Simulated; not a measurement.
CsGeI₃:
```yaml
crystal:
  lattice:
    - [4.12292, 2.38037, 3.39397]
    - [-4.12292, 2.38037, 3.39397]
    - [0.00000, -4.76074, 3.39397]
  atoms:
    - { symbol: I, position: [0.50819, 0.00920, 0.50819] }
    - { symbol: I, position: [0.50819, 0.50819, 0.00920] }
    - { symbol: I, position: [0.00920, 0.50819, 0.50819] }
    - { symbol: Cs, position: [0.00964, 0.00964, 0.00964] }
    - { symbol: Ge, position: [0.52680, 0.52680, 0.52680] }
```

Relaxed with PBEsol. Special points in fractions of this cell's reciprocal vectors: Γ (0.000, 0.000, 0.000); T (0.500, 0.500, 0.500); H2 (0.505, 0.495, 0.500); H0 (0.500, -0.495, 0.495); L (0.500, 0.000, 0.000); S0 (0.497, -0.497, 0.000); S2 (0.503, 0.000, 0.497); F (0.500, 0.000, 0.500).

Problem. List the band energies nearest the valence-band maximum at these points for plane-wave PAW PBEsol with spin–orbit coupling.

Solution. In eV from the valence-band maximum; about four levels below and three above (degenerate sets whole), none deeper than 8.9 eV; points with the same levels are listed once.

| k | below | above |
|---|---|---|
| Γ | -1.49 -1.49 -1.48 -1.48 | 2.65 2.65 3.16 3.16 3.16 3.16 |
| T | -1.06 -1.06 -1.05 -1.05 0.00 0.00 | 0.22 0.22 0.38 0.38 |
| H2 | -1.06 -1.06 -1.05 -1.05 -0.01 0.00 | 0.21 0.24 0.37 |
| L | -1.80 -1.80 -1.34 -1.34 | 1.03 1.03 4.10 4.10 |
| S0 | -1.36 -1.36 -0.62 -0.62 | 0.69 0.69 0.87 0.87 |

Space group R3m. The workflow started from an entry of the Crystallography Open Database (COD, 293 K). Its standing as an ambient phase is unchecked. Symmetry was held in the PBEsol relaxation; its stability against distortions is not shown here.

Potentials: the later of the program's two PAW sets.
